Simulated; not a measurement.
Input file for the program:

Input:
```yaml
crystal:
  lattice:
    - [-2.906044183, 2.906044183, 5.4216975862]
    - [2.906044183, -2.906044183, 5.4216975862]
    - [2.906044183, 2.906044183, -5.4216975862]
  atoms:
    - { symbol: Al, position: [0.25, 0.75, 0.5] }
    - { symbol: Al, position: [0.5, 0.5, 0.0] }
    - { symbol: Hg, position: [0.0, 0.0, 0.0] }
    - { symbol: Se, position: [0.1325461398, 0.5923318744, 0.9988174941] }
    - { symbol: Se, position: [0.4076681256, 0.4064856197, 0.5402142654] }
    - { symbol: Se, position: [0.5935143803, 0.1337286457, 0.0011825059] }
    - { symbol: Se, position: [0.8662713543, 0.8674538602, 0.4597857346] }
kpoints:
  mp_grid: { grid: [4, 4, 4] }
hamiltonian:
  xc: hse06
  pseudopotentials: { kind: paw }
magnetization: { noncollinear: true, spin_orbit: true }
scf:
  n_extra_bands: 14
  occupations: { method: gaussian, width: 0.02 }
output:
  eigenvalues: true
  eigenstates:
    e_range: [-9.0, 11.6]
    kpoints:
      - [0.0, 0.0, 0.0]  # VBM
      - [0.0, 0.0, 0.0]  # CBM
      - [0.0, 0.0, 0.0]  # GAMMA
      - [0.5, 0.5, -0.5]  # M
      - [0.0, 0.0, 0.5]  # X
      - [0.25, 0.25, 0.25]  # P
      - [0.0, 0.5, 0.0]  # N
      - [-0.3218247057, 0.3218247057, 0.3218247057]  # S_0
      - [0.3218247057, 0.6781752943, -0.3218247057]  # S
      - [-0.1436494114, 0.1436494114, 0.5]  # R
      - [0.5, 0.5, -0.1436494114]  # G
```

Output (shortened):

```
Pseudopotential: Al, paw_fr, valence charge 3
Pseudopotential: Hg, paw_fr, valence charge 20
Pseudopotential: Se, paw_fr, valence charge 16
Functional definition: HSE06
non-collinear run that drives no moment, with spin-orbit …
Crystal: 7 atoms, lattice volume = 183.147 Å³
Basis set: ecut = 420 eV, 3603 PW (Γ)
Bands: 104, of which v1, the nominal top of the filled ones, is band 90 counted from 1 (89 counted from 0)
Symmetry: 4 space group operations + 4 with time reversal
k-points: 14 of 64 (time reversal used)
Projection manifold: j_resolved (fully-relativistic pseudo-atomic orbitals)
SCF iter   1: F=—  HF=-36811.149343 eV  |F-HF|=—  |Δ(HF+E_count)|=         —  Δρ=3.24e-2  dr2=1.71e0  dr2_m=0.00e0 (ungated)  ethr=1.00e-1  |M|=0.00e0 ∫|m|=0.00e0 μB  |m|>n=0.0e0 m-floor=0.0e0 τ_xc=0.0e0  β_m=0.30  ⟨swp⟩=5.4  Hψ=4997  notcnv=0
preconditioner: auto → none
SCF iter   2: F=—  HF=-36810.950869 eV  |F-HF|=—  |Δ(HF+E_count)|=   1.98e-1  Δρ=1.91e-2  dr2=4.89e-1  dr2_m=0.00e0 (ungated)  ethr=1.90e-3  |M|=0.00e0 ∫|m|=0.00e0 μB  |m|>n=0.0e0 m-floor=0.0e0 τ_xc=0.0e0  β_m=0.43  ⟨swp⟩=5.8  Hψ=3917  notcnv=0  defer=18
SCF iter   3: F=—  HF=-36810.909927 eV  |F-HF|=—  |Δ(HF+E_count)|=   4.09e-2  Δρ=7.43e-3  dr2=7.27e-2  dr2_m=0.00e0 (ungated)  ethr=5.44e-4  |M|=0.00e0 ∫|m|=0.00e0 μB  |m|>n=0.0e0 m-floor=0.0e0 τ_xc=0.0e0  β_m=0.49  ⟨swp⟩=5.0  Hψ=3236  notcnv=0  defer=20
iter 4 solved again at ethr=3.17e-6 eV; its pass at ethr=8.08e-5 eV (dr2=2.85e-3 eV) is discarded
SCF iter   4: F=—  HF=-36810.908395 eV  |F-HF|=—  |Δ(HF+E_count)|=   1.53e-3  Δρ=1.54e-3  dr2=2.88e-3  dr2_m=0.00e0 (ungated)  ethr=3.17e-6  |M|=0.00e0 ∫|m|=0.00e0 μB  |m|>n=0.0e0 m-floor=0.0e0 τ_xc=0.0e0  β_m=0.52  ⟨swp⟩=4.5  Hψ=7339  notcnv=0  defer=8
SCF iter   5: F=-36810.908722 eV  HF=-36810.908693 eV  |F-HF|=2.93e-5  |Δ(HF+E_count)|=   2.98e-4  Δρ=3.23e-4  dr2=8.31e-5  dr2_m=0.00e0 (ungated)  ethr=3.17e-6  |M|=0.00e0 ∫|m|=0.00e0 μB  |m|>n=0.0e0 m-floor=0.0e0 τ_xc=0.0e0  ⟨swp⟩=3.6  Hψ=3260  notcnv=0  defer=7
SCF 1 stopped early in 5 iterations: F = -36810.908722 eV  dr2 = 8.31e-5
Crystal: 7 atoms, lattice volume = 183.147 Å³
Projection manifold: j_resolved (fully-relativistic pseudo-atomic orbitals)
Exchange kernel: α = 0.2500, screened, ω = 0.2079 Å⁻¹, Wigner–Seitz truncation, v(0) = 1046.7439 eV·Å³, q-mesh 4×4×4, nearest image of the exchange supercell L …
Frozen-core exchange: fock
SCF iter   1: F=—  HF=-36792.235590 eV  |F-HF|=—  |Δ(HF+E_count)|=         —  Δρ=4.92e-3  dr2=3.98e-2  dr2_m=0.00e0 (ungated)  ethr=9.23e-7  |M|=0.00e0 ∫|m|=0.00e0 μB  |m|>n=0.0e0 m-floor=0.0e0 τ_xc=0.0e0  β_m=0.30  ⟨swp⟩=9.8  Hψ=6994  notcnv=0
preconditioner: auto → none
SCF iter   2: F=—  HF=-36792.211359 eV  |F-HF|=—  |Δ(HF+E_count)|=   2.42e-2  Δρ=2.64e-3  dr2=8.90e-3  dr2_m=0.00e0 (ungated)  ethr=9.23e-7  |M|=0.00e0 ∫|m|=0.00e0 μB  |m|>n=0.0e0 m-floor=0.0e0 τ_xc=0.0e0  β_m=0.41  ⟨swp⟩=4.0  Hψ=5517  notcnv=0
SCF iter   3: F=—  HF=-36792.206354 eV  |F-HF|=—  |Δ(HF+E_count)|=   5.00e-3  Δρ=1.08e-3  dr2=2.48e-3  dr2_m=0.00e0 (ungated)  ethr=9.23e-7  |M|=0.00e0 ∫|m|=0.00e0 μB  |m|>n=0.0e0 m-floor=0.0e0 τ_xc=0.0e0  β_m=0.55  ⟨swp⟩=4.0  Hψ=5171  notcnv=0
SCF iter   4: F=—  HF=-36792.228000 eV  |F-HF|=—  |Δ(HF+E_count)|=   2.16e-2  Δρ=6.55e-4  dr2=5.23e-4  dr2_m=0.00e0 (ungated)  ethr=7.21e-7  |M|=0.00e0 ∫|m|=0.00e0 μB  |m|>n=0.0e0 m-floor=0.0e0 τ_xc=0.0e0  β_m=0.55  ⟨swp⟩=4.2  Hψ=5459  notcnv=0
SCF iter   5: F=—  HF=-36792.227799 eV  |F-HF|=—  |Δ(HF+E_count)|=   2.01e-4  Δρ=1.01e-4  dr2=5.48e-5  dr2_m=0.00e0 (ungated)  ethr=5.53e-7  |M|=0.00e0 ∫|m|=0.00e0 μB  |m|>n=0.0e0 m-floor=0.0e0 τ_xc=0.0e0  β_m=0.61  ⟨swp⟩=3.0  Hψ=3226  notcnv=0
SCF iter   6: F=-36792.228152 eV  HF=-36792.228160 eV  |F-HF|=8.53e-6  |Δ(HF+E_count)|=   3.61e-4  Δρ=1.03e-4  dr2=1.71e-5  dr2_m=0.00e0 (ungated)  ethr=1.68e-8  |M|=0.00e0 ∫|m|=0.00e0 μB  |m|>n=0.0e0 m-floor=0.0e0 τ_xc=0.0e0  ⟨swp⟩=4.1  Hψ=4755  notcnv=0
SCF 2 stopped early in 6 iterations: F = -36792.228152 eV  dr2 = 1.71e-5
hybrid outer 1: dexx = +2.557e-2 eV, tail = 2.19e-4 eV
Crystal: 7 atoms, lattice volume = 183.147 Å³
Projection manifold: j_resolved (fully-relativistic pseudo-atomic orbitals)
Exchange kernel: α = 0.2500, screened, ω = 0.2079 Å⁻¹, Wigner–Seitz truncation, v(0) = 1046.7439 eV·Å³, q-mesh 4×4×4, nearest image of the exchange supercell L …
Frozen-core exchange: fock
SCF iter   1: F=—  HF=-36792.228870 eV  |F-HF|=—  |Δ(HF+E_count)|=         —  Δρ=5.01e-5  dr2=2.12e-6  dr2_m=0.00e0 (ungated)  ethr=1.22e-6  |M|=0.00e0 ∫|m|=0.00e0 μB  |m|>n=0.0e0 m-floor=0.0e0 τ_xc=0.0e0  β_m=0.30  ⟨swp⟩=6.0  Hψ=3248  notcnv=0
preconditioner: auto → none
SCF iter   2: F=—  HF=-36792.228873 eV  |F-HF|=—  |Δ(HF+E_count)|=   2.27e-6  Δρ=2.25e-5  dr2=8.11e-7  dr2_m=0.00e0 (ungated)  ethr=2.18e-9  |M|=0.00e0 ∫|m|=0.00e0 μB  |m|>n=0.0e0 m-floor=0.0e0 τ_xc=0.0e0  β_m=0.49  ⟨swp⟩=4.0  Hψ=4922  notcnv=0
iter 3 solved again at ethr=5.27e-11 eV; its pass at ethr=7.23e-10 eV (dr2=4.74e-8 eV) is discarded
SCF iter   3: F=—  HF=-36792.228872 eV  |F-HF|=—  |Δ(HF+E_count)|=   1.34e-7  Δρ=8.00e-6  dr2=2.22e-7  dr2_m=0.00e0 (ungated)  ethr=5.27e-11  |M|=0.00e0 ∫|m|=0.00e0 μB  |m|>n=0.0e0 m-floor=0.0e0 τ_xc=0.0e0  β_m=0.52  ⟨swp⟩=3.1  Hψ=6313  notcnv=0  defer=103
SCF iter   4: F=-36792.228874 eV  HF=-36792.228874 eV  |F-HF|=6.90e-8  |Δ(HF+E_count)|=   1.24e-6  Δρ=7.25e-6  dr2=8.91e-8  dr2_m=0.00e0 (ungated)  ethr=5.27e-11  |M|=0.00e0 ∫|m|=0.00e0 μB  |m|>n=0.0e0 m-floor=0.0e0 τ_xc=0.0e0  ⟨swp⟩=5.2  Hψ=5178  notcnv=0  defer=2
SCF 3 converged in 4 iterations: F = -36792.228874 eV  dr2 = 8.91e-8
hybrid outer 2: dexx = +1.776e-6 eV, tail = 2.73e-7 eV, Δε = 3.64e-3 eV (about 2.36e-4 eV left of the loop's levels)
NSCF: frozen V_eff on 11 k-points
hybrid SCF converged: 2 outer / 10 inner (+5 warm-up), last move |dexx| = 1.78e-6 eV, tail = 2.73e-7 eV
Stability not checked (fock_operator)
Magnetization: |M| = 0.0000 μB,  M = (+0.0000, +0.0000, +0.0000) μB
Absolute magnetization: 0.0000 μB (∫|m|)
  site 0: m = (+0.0000, +0.0000, +0.0000) μB, |m| = 0.0000 μB  (R = 0.99 Å)
  site 1: m = (+0.0000, +0.0000, +0.0000) μB, |m| = 0.0000 μB  (R = 0.99 Å)
  site 2: m = (+0.0000, +0.0000, +0.0000) μB, |m| = 0.0000 μB  (R = 1.10 Å)
  site 3: m = (+0.0000, +0.0000, +0.0000) μB, |m| = 0.0000 μB  (R = 0.99 Å)
  site 4: m = (+0.0000, +0.0000, +0.0000) μB, |m| = 0.0000 μB  (R = 0.99 Å)
  site 5: m = (+0.0000, +0.0000, +0.0000) μB, |m| = 0.0000 μB  (R = 0.99 Å)
  site 6: m = (+0.0000, +0.0000, +0.0000) μB, |m| = 0.0000 μB  (R = 0.99 Å)
Free energy (F): -36792.228874 eV
Frozen-core exchange: fock
Harris-Foulkes:  -36792.228874 eV  (|F-HF|=6.90e-8)
Internal energy: -36792.228874 eV  (E = F + TS)
E sigma→0 (E₀):  -36792.228874 eV
Fermi energy:    6.583002 eV
--- Per-component energies (eV) ---
  E_band       = -2388.600317
  E_kinetic    = 1121.953731
  E_local      = -14383.860894  (includes V_loc(G=0)·N_el)
  E_nonlocal   = -2305.732034
  E_hartree    = 6854.446765
  E_xc         = -575.888823
  E_vxc        = -570.211756  (∫ρ·V_xc dr)
  E_exx        = -358.255333  (= α·E_x^exact, valence–valence)
  E_paw        = -18311.163051  (= ΣΔE_a)
  E_vpaw       = 756.847281  (= ΣTr[D̂ρ^β])
  E_aug_tail   = -0.001518  (compensation charges beyond the density's cutoff)
  E_ewald      = -8827.563680
  E_core_change = -6.164036  (= ΣΔE_core)
  E_smearing   =  0.000000  (= −TS)
  E_closure    =  0.000000  (closes the sum)
  Σ components = -36792.228874   (vs F -36792.228874, Δ=7.28e-12)
  [band-id]    e_kinetic+e_local+e_nonlocal+2·e_hartree+e_vxc+2·e_exx+e_vpaw+e_augmentation_tail = -2388.622328   (vs E_band -2388.600317, Δ=-2.20e-2)
--- Band table (eV; the first three rows and the last of 14) ---
  k-point 0: bands = ["-112.8225", "-112.8225", "-73.7485", "-73.7485", "-55.3058", "-55.3058", "-55.2975", "-55.2975", "-45.2716", "-45.2716", "-45.2716", "-45.2716", "-45.2715", "-45.2715", "-45.2714", "-45.2714", "-45.2108", "-45.2108", "-45.2108", …
  k-point 1: bands = ["-112.8225", "-112.8225", "-73.7485", "-73.7485", "-55.3058", "-55.3058", "-55.2975", "-55.2975", "-45.2716", "-45.2716", "-45.2715", "-45.2715", "-45.2715", "-45.2715", "-45.2715", "-45.2714", "-45.2109", "-45.2109", "-45.2108", …
  k-point 2: bands = ["-112.8224", "-112.8224", "-73.7485", "-73.7485", "-55.3059", "-55.3059", "-55.2975", "-55.2975", "-45.2716", "-45.2716", "-45.2716", "-45.2716", "-45.2715", "-45.2715", "-45.2714", "-45.2714", "-45.2109", "-45.2109", "-45.2108", …
  k-point 13: bands = ["-112.8225", "-112.8225", "-73.7485", "-73.7485", "-55.3059", "-55.3059", "-55.2975", "-55.2975", "-45.2716", "-45.2716", "-45.2716", "-45.2716", "-45.2715", "-45.2715", "-45.2715", "-45.2715", "-45.2108", "-45.2108", "-45.2108", …
```

The points marked VBM and CBM come from a semilocal run.

Space group I-4. The workflow started from a Materials Project entry (that database holds measured and hypothetical structures alike); the Crystallography Open Database files this formula in space group No. 82, but the cells were not matched. Whether it is the stable phase at ambient conditions was not checked. The HSE06 relaxation kept the symmetry of its start; whether a distortion lowers the energy is not shown.

Potentials: the later of the program's two PAW sets.

The program is a plane-wave DFT code.
